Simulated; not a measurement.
Input file for the program:

Input:
```yaml
crystal:
  lattice:
    - [5.1139492892, 0.0, 0.0]
    - [-2.5569746446, 4.4288099981, 0.0]
    - [0.0, 0.0, 8.3575166685]
  atoms:
    - { symbol: Sr, position: [0.0, 0.0, 0.25] }
    - { symbol: Sr, position: [0.0, 0.0, 0.75] }
    - { symbol: Tl, position: [0.3333333333, 0.6666666667, 0.4504151093] }
    - { symbol: Tl, position: [0.6666666667, 0.3333333333, 0.5495848907] }
    - { symbol: Tl, position: [0.6666666667, 0.3333333333, 0.9504151093] }
    - { symbol: Tl, position: [0.3333333333, 0.6666666667, 0.0495848907] }
kpoints:
  mp_grid: { grid: [9, 9, 5] }
hamiltonian:
  xc: r2scan
  pseudopotentials: { kind: paw }
scf:
  occupations: { method: gaussian, width: 0.1 }
relax:
  f_tol: 0.01
  max_steps: 60
  cell: { stress_tol: 0.008 }
output: { eigenvalues: true }
```

Output (shortened):

```
Pseudopotential: Sr, paw, valence charge 10
Pseudopotential: Tl, paw, valence charge 13
Functional definition: r2SCAN
Crystal: 6 atoms, lattice volume = 189.287 Å³
Basis set: ecut = 500 eV, 4795 PW (Γ), exchange–correlation on 160×160×256 points (64 copies of the dense FFT grid, shifted against one another)
Bands: 44, of which v1, the nominal top of the filled ones, is band 36 counted from 1 (35 counted from 0)
Symmetry: 24 space group operations
Space group: P63/mmc (ITA 194), of the structure as read, at distance tolerance 5.7e-5 Å
k-points: 36 of 405
SCF iter   1: F=—  HF=-52947.186374 eV  |F-HF|=—  |Δ(HF+E_count)|=         —  Δρ=7.76e-3  dr2=1.30e-1  dr2_τ=5.92e-2  ethr=1.77e-3  ⟨swp⟩=11.4  Hψ=8911  notcnv=0
preconditioner: auto → Kerker (q_TF=auto, 2.322 Å⁻¹)
SCF iter   2: F=—  HF=-52947.273524 eV  |F-HF|=—  |Δ(HF+E_count)|=   8.72e-2  Δρ=3.53e-3  dr2=4.13e-2  dr2_τ=1.73e-3  ethr=1.80e-4  ⟨swp⟩=2.1  Hψ=3118  notcnv=0  defer=67
SCF iter   3: F=—  HF=-52947.265191 eV  |F-HF|=—  |Δ(HF+E_count)|=   8.33e-3  Δρ=1.07e-3  dr2=7.43e-3  dr2_τ=1.40e-4  ethr=5.74e-5  ⟨swp⟩=2.0  Hψ=2522  notcnv=0  defer=67
SCF iter   4: F=—  HF=-52947.263815 eV  |F-HF|=—  |Δ(HF+E_count)|=   1.38e-3  Δρ=3.78e-4  dr2=4.27e-4  dr2_τ=9.44e-6  ethr=1.03e-5  ⟨swp⟩=2.5  Hψ=2810  notcnv=0  defer=67
SCF iter   5: F=—  HF=-52947.263780 eV  |F-HF|=—  |Δ(HF+E_count)|=   3.47e-5  Δρ=7.43e-5  dr2=8.29e-6  dr2_τ=1.73e-6  ethr=5.93e-7  ⟨swp⟩=2.6  Hψ=2842  notcnv=0  defer=67
SCF iter   6: F=—  HF=-52947.263937 eV  |F-HF|=—  |Δ(HF+E_count)|=   1.57e-4  Δρ=1.59e-5  dr2=6.82e-7  dr2_τ=2.07e-8  ethr=1.15e-8  ⟨swp⟩=2.5  Hψ=2844  notcnv=0  defer=67
SCF iter   7: F=-52947.263937 eV  HF=-52947.263937 eV  |F-HF|=1.83e-8  |Δ(HF+E_count)|=   5.75e-7  Δρ=4.34e-6  dr2=8.13e-8  dr2_τ=1.47e-9  ethr=1.39e-10  ⟨swp⟩=13.1  Hψ=8195  notcnv=0
SCF 1 converged in 7 iterations: F = -52947.263937 eV  dr2 = 8.13e-8
relax step   1: F+E_penalty+E_count = -52947.26393729 eV  Δ(F+E_penalty+E_count) = +0.000e0 eV  max|allowed force component| = 1.139e-3 eV/Å  Δτ_max = 0.0000 Å  P = +0.030 GPa  Ω = 189.287 Å³  (7 SCF iters, dr2 threshold 1.00e-7 eV, accepted)
Crystal: 6 atoms, lattice volume = 189.412 Å³
iter 1 solved again at ethr=1.33e-7 eV; its pass at ethr=3.10e-3 eV (dr2=9.57e-5 eV) is discarded
SCF iter   1: F=—  HF=-52947.263260 eV  |F-HF|=—  |Δ(HF+E_count)|=         —  Δρ=1.07e-4  dr2=3.27e-5  dr2_τ=4.14e-4  ethr=1.33e-7  ⟨swp⟩=3.0  Hψ=8699  notcnv=0
preconditioner: auto → Kerker (q_TF=auto, 2.322 Å⁻¹)
SCF iter   2: F=—  HF=-52947.263997 eV  |F-HF|=—  |Δ(HF+E_count)|=   7.36e-4  Δρ=5.63e-5  dr2=4.65e-6  dr2_τ=2.01e-7  ethr=4.54e-8  ⟨swp⟩=2.6  Hψ=2930  notcnv=0
SCF iter   3: F=—  HF=-52947.264143 eV  |F-HF|=—  |Δ(HF+E_count)|=   1.46e-4  Δρ=3.36e-5  dr2=1.97e-6  dr2_τ=5.48e-8  ethr=6.46e-9  ⟨swp⟩=1.9  Hψ=1650  notcnv=0
SCF iter   4: F=—  HF=-52947.264144 eV  |F-HF|=—  |Δ(HF+E_count)|=   8.86e-7  Δρ=5.99e-6  dr2=1.31e-7  dr2_τ=5.27e-9  ethr=2.74e-9  ⟨swp⟩=2.5  Hψ=2750  notcnv=0
SCF iter   5: F=—  HF=-52947.264144 eV  |F-HF|=—  |Δ(HF+E_count)|=   6.19e-8  Δρ=3.08e-6  dr2=3.91e-8  dr2_τ=9.32e-10  ethr=1.82e-10  ⟨swp⟩=2.5  Hψ=2748  notcnv=0
SCF iter   6: F=-52947.264144 eV  HF=-52947.264144 eV  |F-HF|=2.03e-9  |Δ(HF+E_count)|=  2.91e-11  Δρ=1.54e-6  dr2=8.96e-9  dr2_τ=7.10e-11  ethr=2.26e-11  ⟨swp⟩=6.0  Hψ=6316  notcnv=0
SCF 2 converged in 6 iterations: F = -52947.264144 eV  dr2 = 8.96e-9
relax step   2: F+E_penalty+E_count = -52947.26414376 eV  Δ(F+E_penalty+E_count) = -2.065e-4 eV  max|allowed force component| = 4.127e-3 eV/Å  Δτ_max = 0.0010 Å  P = -0.017 GPa  Ω = 189.412 Å³  energy of the carried Pulay correction = -6.901e-6 eV  (6 SCF …
Crystal: 6 atoms, lattice volume = 189.316 Å³
iter 1 solved again at ethr=1.93e-8 eV; its pass at ethr=3.10e-3 eV (dr2=1.39e-5 eV) is discarded
SCF iter   1: F=—  HF=-52947.263792 eV  |F-HF|=—  |Δ(HF+E_count)|=         —  Δρ=4.68e-5  dr2=3.32e-6  dr2_τ=1.80e-4  ethr=1.93e-8  ⟨swp⟩=3.0  Hψ=8701  notcnv=0
preconditioner: auto → Kerker (q_TF=auto, 2.322 Å⁻¹)
SCF iter   2: F=—  HF=-52947.264180 eV  |F-HF|=—  |Δ(HF+E_count)|=   3.89e-4  Δρ=4.05e-5  dr2=3.51e-6  dr2_τ=5.55e-8  ethr=4.61e-9  ⟨swp⟩=3.0  Hψ=3123  notcnv=0
SCF iter   3: F=—  HF=-52947.264180 eV  |F-HF|=—  |Δ(HF+E_count)|=   1.26e-7  Δρ=2.02e-5  dr2=1.08e-6  dr2_τ=2.00e-8  ethr=4.61e-9  ⟨swp⟩=2.0  Hψ=1712  notcnv=0
SCF iter   4: F=—  HF=-52947.264180 eV  |F-HF|=—  |Δ(HF+E_count)|=   8.03e-8  Δρ=2.63e-6  dr2=2.61e-8  dr2_τ=1.39e-9  ethr=1.49e-9  ⟨swp⟩=3.0  Hψ=2842  notcnv=0
SCF iter   5: F=-52947.264180 eV  HF=-52947.264180 eV  |F-HF|=9.31e-10  |Δ(HF+E_count)|=   1.36e-9  Δρ=9.60e-7  dr2=1.49e-9  dr2_τ=1.62e-10  ethr=6.39e-12  ⟨swp⟩=3.8  Hψ=7512  notcnv=0
SCF 3 converged in 5 iterations: F = -52947.264180 eV  dr2 = 1.49e-9
relax step   3: F+E_penalty+E_count = -52947.26418024 eV  Δ(F+E_penalty+E_count) = -3.648e-5 eV  max|allowed force component| = 8.662e-4 eV/Å  Δτ_max = 0.0009 Å  P = -0.007 GPa  Ω = 189.316 Å³  energy of the carried Pulay correction = -8.967e-7 eV  (5 SCF …
Crystal: 6 atoms, lattice volume = 189.316 Å³
iter 1 solved again at ethr=2.89e-7 eV; its pass at ethr=3.10e-3 eV (dr2=2.08e-4 eV) is discarded
SCF iter   1: F=—  HF=-52947.264033 eV  |F-HF|=—  |Δ(HF+E_count)|=         —  Δρ=4.56e-6  dr2=4.28e-9  dr2_τ=1.36e-8  ethr=2.89e-7  ⟨swp⟩=3.9  Hψ=13599  notcnv=0
preconditioner: auto → Kerker (q_TF=auto, 2.322 Å⁻¹)
SCF iter   2: F=—  HF=-52947.264180 eV  |F-HF|=—  |Δ(HF+E_count)|=   1.47e-4  Δρ=2.29e-6  dr2=1.21e-9  dr2_τ=2.38e-9  ethr=5.95e-12  ⟨swp⟩=4.2  Hψ=5223  notcnv=0
SCF iter   3: F=—  HF=-52947.264180 eV  |F-HF|=—  |Δ(HF+E_count)|=   7.71e-8  Δρ=7.93e-7  dr2=2.90e-10  dr2_τ=2.47e-10  ethr=1.68e-12  ⟨swp⟩=2.0  Hψ=2813  notcnv=0
SCF iter   4: F=—  HF=-52947.264180 eV  |F-HF|=—  |Δ(HF+E_count)|=   8.06e-9  Δρ=1.33e-7  dr2=4.34e-11  dr2_τ=5.11e-12  ethr=1.00e-12  ⟨swp⟩=2.0  Hψ=2810  notcnv=0
SCF iter   5: F=—  HF=-52947.264180 eV  |F-HF|=—  |Δ(HF+E_count)|=  1.53e-10  Δρ=3.86e-8  dr2=4.82e-12  dr2_τ=5.28e-13  ethr=1.00e-12  ⟨swp⟩=1.0  Hψ=1584  notcnv=0
SCF iter   6: F=-52947.264180 eV  HF=-52947.264180 eV  |F-HF|=7.28e-12  |Δ(HF+E_count)|=  2.18e-11  Δρ=9.74e-9  dr2=2.13e-13  dr2_τ=2.72e-14  ethr=1.00e-12  ⟨swp⟩=8.1  Hψ=8031  notcnv=0
SCF 4 converged in 6 iterations: F = -52947.264180 eV  dr2 = 2.13e-13
relax step   4: F+E_penalty+E_count = -52947.26417986 eV  Δ(F+E_penalty+E_count) = +3.857e-7 eV  max|allowed force component| = 8.645e-4 eV/Å  Δτ_max = 0.0000 Å  P = -0.007 GPa  Ω = 189.316 Å³  stress off target by 7.65e-3 GPa  SCF on the basis re-selected at …
basis re-selected at this cell: Δ(F+E_penalty+E_count) = +3.857e-7 eV, ΔP = +0.000 GPa vs the last step
the relaxation is at rest under the 24 symmetry operations that the run kept from its start: a minimum is not shown …
SCF converged after 6 iterations
Stability not checked: this state was not tested for a lower state beside it, because too few of the mixer's solves of this state at the end of the SCF gave a …
Free energy (F): -52947.264180 eV
Harris-Foulkes:  -52947.264180 eV  (|F-HF|=7.28e-12)
Internal energy: -52947.252454 eV  (E = F + TS)
E sigma→0 (E₀):  -52947.258317 eV
Entropy (-TS):   -0.011726 eV (-1.954 meV/atom)
Fermi energy:    9.613586 eV
--- Per-component energies (eV) ---
  E_band       = -242.130100
  E_kinetic    = 1834.355919
  E_local      = -5245.394778  (includes V_loc(G=0)·N_el)
  E_nonlocal   = 1668.029281
  E_hartree    = 1814.256143
  E_xc         = -1198.243989
  E_vxc        = -980.364155  (∫ρ·V_xc dr)
  E_paw        = -46206.954690  (= ΣΔE_a)
  E_vpaw       = -1215.210575  (= ΣTr[D̂ρ^β])
  E_aug_tail   = 0.000070  (compensation charges beyond the density's cutoff)
  E_vtau       = 67.941856  (kinetic-family band-sum trace: ∫τ·v_τ [+ j·A + Jᵃ·Aᵃ] dr)
  E_ewald      = -5617.167381
  E_core_change = 3.866971  (= ΣΔE_core)
  E_smearing   = -0.011726  (= −TS)
  E_closure    = 0.000000  (closes the sum)
  Σ components = -52947.264180   (vs F -52947.264180, Δ=0.00e0)
  [band-id]    e_kinetic+e_local+e_nonlocal+2·e_hartree+e_vxc+e_vpaw+e_augmentation_tail+e_vtau = -242.130097   (vs E_band -242.130100, Δ=3.94e-6)
--- Forces (eV/Å), atoms counted from 1 ---
  atom   1  Sr     0.00000000     0.00000000     0.00000000
  atom   2  Sr     0.00000000     0.00000000     0.00000000
  atom   3  Tl     0.00000000     0.00000000     0.00086449
  atom   4  Tl     0.00000000     0.00000000    -0.00086449
  atom   5  Tl     0.00000000     0.00000000     0.00086449
  atom   6  Tl     0.00000000     0.00000000    -0.00086449
  max |Σ_I F_I| component: 2.08e-17 eV/Å
--- Stress (GPa, compression-positive) ---
       -0.006566       0.000000       0.000000
        0.000000      -0.006566       0.000000
        0.000000       0.000000      -0.007655
  P = ⅓ Tr σ = -0.0069 GPa (-0.069 kbar)
--- Band table (eV; the first three rows and the last of 36) ---
  k-point 0: bands = ["-28.0312", "-28.0243", "-9.5507", "-9.4377", "-9.4377", "-9.4204", "-9.4204", "-9.3958", "-2.9242", "-2.9242", "-2.8998", "-2.8998", "-2.8680", "-2.8680", "-2.8623", "-2.7711", "-2.7711", "-2.6790", "-2.5914", "-2.3857", "-2.3857", …
  k-point 1: bands = ["-28.0306", "-28.0249", "-9.5363", "-9.4360", "-9.4360", "-9.4220", "-9.4220", "-9.4109", "-2.9234", "-2.9234", "-2.9066", "-2.9066", "-2.8546", "-2.8546", "-2.8508", "-2.7791", "-2.7791", "-2.7164", "-2.5462", "-2.3854", "-2.3854", …
  k-point 2: bands = ["-28.0288", "-28.0267", "-9.4981", "-9.4502", "-9.4317", "-9.4317", "-9.4264", "-9.4264", "-2.9207", "-2.9207", "-2.9152", "-2.9152", "-2.8282", "-2.8282", "-2.8185", "-2.8003", "-2.8003", "-2.7712", "-2.4707", "-2.3964", "-2.3841", …
  k-point 35: bands = ["-28.0279", "-28.0258", "-9.4878", "-9.4539", "-9.4539", "-9.4459", "-9.4459", "-9.4441", "-3.0950", "-3.0810", "-2.9267", "-2.9267", "-2.8720", "-2.8720", "-2.7214", "-2.6725", "-2.6281", "-2.6281", "-2.5830", "-2.5830", "-2.4744", …
--- Relaxed structure (3 steps of the walk, 3 accepted, 1 SCFs on fresh bases) ---
  F+E_penalty+E_count = -52947.26417986 eV   max|allowed force component| = 8.645e-4 eV/Å   (the final SCF, on the basis selected at the relaxed cell)
  cell:  # Å, volume = 189.3161 Å³
    - [5.121051162428886, 0.0, 0.0]
    - [-2.560525581214443, 4.434960400743245, 0.0]
    - [0.0, 0.0, 8.335636018344879]
  atoms:
    - { symbol: Sr, position: [0.0, 0.0, 0.25] }
    - { symbol: Sr, position: [0.0, 0.0, 0.75] }
    - { symbol: Tl, position: [0.33333333333333337, 0.6666666666666667, 0.45041990009808747] }
    - { symbol: Tl, position: [0.6666666666666667, 0.33333333333333337, 0.5495800999019126] }
    - { symbol: Tl, position: [0.6666666666666667, 0.33333333333333337, 0.9504199000980875] }
    - { symbol: Tl, position: [0.33333333333333337, 0.6666666666666667, 0.04958009990191256] }
```

Cost: around 2.1 core-minutes (rough) on shared cores.

Space group P6_3/mmc. The first step of the workflow began from a Materials Project structure, measured or hypothetical; the Crystallography Open Database files this formula in space group No. 194, but the cells were not matched. Whether it is the stable phase at ambient conditions was not checked. The cell was relaxed with r²SCAN under the symmetry of its start; its stability against distortions is not shown here. Spin–orbit coupling is left out wherever it is not named.

Potentials: the later of the program's two PAW sets.

The program is a plane-wave DFT code.
